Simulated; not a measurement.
## Be started on an Al site next to Al started in the widest void in wurtzite AlN, 97 atoms, charge 0

Level of theory: DFT, PBEsol, PAW, plane waves.

Command:

```sh
dft run in.yaml --threads 2 --pin off --max-ram 30400MiB --runs-dir r --events-out ev --progress --plain --backend cuda --devices 0, --max-vram 18GiB
```

The input less its lattice and atoms:

```yaml
crystal:
  symmetry: { detect: false }
kpoints:
  mp_grid: { grid: [1, 1, 1], shift: [0.25, 0.25, 0.25] }
hamiltonian:
  xc: pbesol
scf:
  occupations: { method: fermi_dirac, width: 0.01 }
relax:
  f_tol: 0.03
  max_steps: 80
  escape_saddle: false
  adjacent_minimum: "off"
output:
  forces: true
  eigenvalues: true
  populations: true
  write_density: true
  write_potential: true
  elf: true
  volumetric_format: npy
```

Start:

```
Al N Be
1.0
     9.34145    0.00000    0.00000
     0.00000   10.78657    0.00000
     0.00000    0.00000    9.96706
Al N Be
48 48 1
Direct
  0.16491 0.08482 0.24850
  0.16745 0.07980 0.74898
  0.99954 0.33334 0.24881
  0.00307 0.33298 0.74724
  0.49689 0.08314 0.24958
  0.50078 0.08135 0.74569
  0.33224 0.33350 0.25077
  0.33489 0.33210 0.75056
  0.16486 0.58387 0.25022
  0.16529 0.58086 0.74797
  0.00074 0.83192 0.24868
  0.99952 0.83708 0.75135
  0.83121 0.08505 0.24648
  0.83236 0.07928 0.74446
  0.66713 0.33119 0.24904
  0.66803 0.33107 0.74982
  0.49782 0.58646 0.25068
  0.49824 0.58137 0.75024
  0.33461 0.82987 0.24930
  0.33234 0.83452 0.74905
  0.83400 0.58086 0.24632
  0.83354 0.58278 0.74723
  0.66623 0.83218 0.24495
  0.66705 0.83465 0.74897
  0.99847 0.17061 0.49826
  0.00227 0.16710 0.00165
  0.33712 0.16664 0.49982
  0.33325 0.16818 0.99931
  0.17061 0.41338 0.49677
  0.16798 0.41564 0.99696
  0.00018 0.66615 0.49715
  0.00262 0.66378 0.99921
  0.67062 0.16531 0.50146
  0.66848 0.16915 0.99853
  0.49694 0.41717 0.99813
  0.33450 0.66702 0.49520
  0.33531 0.67030 0.99817
  0.16994 0.92120 0.50245
  0.16711 0.91943 0.99572
  0.83058 0.41496 0.50159
  0.83174 0.41748 0.99824
  0.66743 0.66541 0.49839
  0.66420 0.66723 0.99557
  0.50105 0.91814 0.49615
  0.50021 0.91970 0.99809
  0.83330 0.91867 0.49974
  0.83455 0.91898 0.99783
  0.33263 0.50057 0.33988
  0.99838 0.16659 0.19124
  0.99557 0.17020 0.68905
  0.33462 0.16427 0.18904
  0.33269 0.16551 0.68897
  0.16916 0.41536 0.18936
  0.16240 0.41575 0.68930
  0.99974 0.66806 0.18436
  0.00119 0.66660 0.69303
  0.66406 0.16753 0.18804
  0.66602 0.16858 0.68940
  0.50129 0.41853 0.18818
  0.50148 0.41874 0.69123
  0.32944 0.66509 0.19031
  0.33158 0.66525 0.69109
  0.16853 0.91408 0.18955
  0.16830 0.91526 0.68986
  0.83528 0.41715 0.19113
  0.83648 0.42047 0.69112
  0.66854 0.66939 0.18751
  0.66646 0.66811 0.68938
  0.49925 0.91648 0.18882
  0.50175 0.91372 0.68969
  0.83399 0.91635 0.18921
  0.83486 0.91557 0.69323
  0.16856 0.08878 0.43928
  0.16523 0.08603 0.93923
  0.99937 0.33536 0.43860
  0.00066 0.33126 0.93855
  0.50069 0.08665 0.44060
  0.50249 0.08322 0.93515
  0.33088 0.33504 0.44230
  0.33216 0.33652 0.93894
  0.16371 0.58366 0.43818
  0.16803 0.57994 0.94222
  0.00197 0.83211 0.43905
  0.00035 0.83538 0.94095
  0.83317 0.08260 0.43801
  0.83581 0.08390 0.93886
  0.67128 0.33563 0.43402
  0.66624 0.33465 0.93640
  0.49807 0.58384 0.44254
  0.49852 0.58422 0.93712
  0.33504 0.83606 0.44068
  0.33107 0.83406 0.94122
  0.83057 0.58271 0.44069
  0.83335 0.58066 0.93649
  0.66703 0.83237 0.43471
  0.66559 0.83485 0.93628
  0.50411 0.41719 0.49815
```

Steps:

```csv
step,energy less the first (eV),largest force component (eV/Å)
start,0.000,7.922
1,-4.074,4.264
2,-6.044,1.875
3,-6.775,0.626
4,-6.908,0.694
5,-6.970,0.079
6,-6.973,0.082
7,-6.980,0.106
8,-7.017,0.534
9,-7.059,0.619
10,-7.154,0.695
11,-7.184,1.559
12,-7.292,0.188
13,-7.309,0.129
14,-7.314,0.062
15,-7.316,0.111
16,-7.320,0.081
17,-7.335,0.163
18,-7.371,0.308
19,-7.415,0.512
20,-7.477,0.522
21,-7.510,0.763
22,-7.557,0.216
23,-7.577,0.070
24,-7.581,0.057
25,-7.582,0.027
```

End:

```xyz
97
Lattice="9.3414 0.0000 0.0000 0.0000 10.7866 0.0000 0.0000 0.0000 9.9671" Properties=species:S:1:pos:R:3 pbc="T T T"
Al    1.5127    0.8878    2.4601
Al    1.5405    0.9083    7.4190
Al    9.3111    3.6069    2.4664
Al    0.0010    3.6087    7.4239
Al    4.6387    0.8881    2.4686
Al    4.6624    0.9186    7.4311
Al    2.9890    3.5172    2.2849
Al    3.0980    3.5721    7.4683
Al    1.5782    6.3115    2.4536
Al    1.5276    6.2991    7.4155
Al    9.3181    8.9839    2.4633
Al    9.3341    8.9909    7.4374
Al    7.7715    0.8943    2.4802
Al    7.7939    0.8958    7.4474
Al    6.2083    3.5826    2.4104
Al    6.3258    3.5009    7.6120
Al    4.5382    6.3937    2.0271
Al    4.6736    6.3105    7.3414
Al    3.0763    8.9932    2.4371
Al    3.0951    9.0438    7.4253
Al    7.7327    6.3217    2.4642
Al    7.8080    6.3050    7.4861
Al    6.1986    8.9763    2.4589
Al    6.2337    9.0572    7.4776
Al    9.3215    1.8017    4.9527
Al    9.3262    1.8079    9.9281
Al    3.1018    1.8490    4.9161
Al    3.0842    1.7705    9.9072
Al    1.5424    4.5006    4.9189
Al    1.5125    4.5142    9.9012
Al    9.3375    7.2134    4.9430
Al    9.3337    7.1957    9.9602
Al    6.1738    1.8518    4.9604
Al    6.2251    1.7665    0.0187
Al    4.6606    4.4599    9.7906
Al    3.1632    7.1389    5.0077
Al    3.0421    7.2472    9.7635
Al    1.5557    9.8822    4.9379
Al    1.5325    9.8998    9.9327
Al    7.7731    4.5336    4.9353
Al    7.8029    4.5067    0.0195
Al    6.2623    7.2090    5.0925
Al    6.2333    7.2237    9.8498
Al    4.6565    9.8910    4.9441
Al    4.6494    9.9093    9.9395
Al    7.7619    9.9048    4.9527
Al    7.7796    9.8944    9.9560
Al    4.3541    4.9488    3.8628
N     9.3128    1.8129    1.8710
N     9.3296    1.8169    6.8488
N     3.0719    1.7276    1.8307
N     3.1001    1.8078    6.8253
N     1.4863    4.5171    1.8243
N     1.5705    4.4915    6.8221
N     9.3138    7.1864    1.8945
N     9.3287    7.1987    6.8365
N     6.2092    1.7778    1.9191
N     6.2419    1.7900    6.8597
N     4.6253    4.3889    1.7697
N     4.7505    4.3716    7.2217
N     2.9642    7.3048    1.6558
N     3.0534    7.2478    6.9386
N     1.5146    9.8997    1.8718
N     1.5330    9.9095    6.8304
N     7.7550    4.5073    1.9194
N     7.7544    4.5038    6.8491
N     6.2154    7.2191    1.7869
N     6.3070    7.2761    7.0026
N     4.6467    9.8900    1.8779
N     4.6690    9.9137    6.8394
N     7.7619    9.8914    1.8926
N     7.7919    9.9109    6.8494
N     1.5427    0.9080    4.3585
N     1.5234    0.9007    9.3212
N     9.3015    3.6019    4.3645
N     9.3157    3.5984    9.3262
N     4.6471    0.9151    4.3636
N     4.6663    0.9205    9.3390
N     3.0483    3.6123    4.2100
N     3.0459    3.5718    9.3668
N     1.5578    6.3076    4.3715
N     1.4992    6.2835    9.2950
N     9.3230    9.0103    4.3618
N     9.3243    8.9871    9.3476
N     7.7412    0.9364    4.3757
N     7.7772    0.8972    9.3559
N     6.0641    3.7390    4.4222
N     6.2914    3.5562    9.4601
N     4.7725    6.0803    5.2900
N     4.6463    6.3142    9.3677
N     3.1223    8.9419    4.3551
N     3.0966    9.0689    9.3029
N     7.7638    6.3250    4.3705
N     7.7941    6.2796    9.3725
N     6.2048    8.9631    4.3728
N     6.2137    9.0453    9.3633
Be    5.2953    4.6115    5.7486
```

The calculation finished and met its thresholds.

Time: 2.4 min of wall time on one NVIDIA H100 with 2 processor threads, on a host shared with other runs; peak host memory 1.4 GiB.

Question: How much energy did the relaxation gain, and which atom moved most?

Answer: 7.58 eV in 25 steps, from a start with small random displacements (neighbours that lie too close to an added atom are first pushed off); atom 48 (Al) moved 1.41 Å, the median atom 0.06 Å (drift of the whole cell removed).

The one k point has no symmetry partners, which can distort the end along one axis.
